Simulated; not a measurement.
Here is the system:

KMgF$_{3}$:
```yaml
crystal:
  lattice:
    - [3.90848, 0.00000, 0.00000]
    - [0.00000, 3.90848, 0.00000]
    - [0.00000, 0.00000, 3.90848]
  atoms:
    - { symbol: K, position: [0.50000, 0.50000, 0.50000] }
    - { symbol: Mg, position: [0.00000, 0.00000, 0.00000] }
    - { symbol: F, position: [0.50000, 0.00000, 0.00000] }
    - { symbol: F, position: [0.00000, 0.50000, 0.00000] }
    - { symbol: F, position: [0.00000, 0.00000, 0.50000] }
```

This is the LDA-relaxed structure.

Question: All from the unnamed program at the LDA level (PAW), unless another level is named. Estimate the static dielectric constant ε0 (ions relaxed, cell fixed).

Answer: 6.62.

Question: Predict the Born charges (a third of the trace).

Answer: K +1.19, Mg +1.99, F -1.06 e.

Question: What about the electronic dielectric constant ε∞ (DFPT)?

Answer: 2.16.

Space group Pm-3m (cubic perovskite). The cell was relaxed with LDA under the symmetry of its start; phonons on a q-mesh show no instability.

Potentials: the later of the program's two PAW sets.
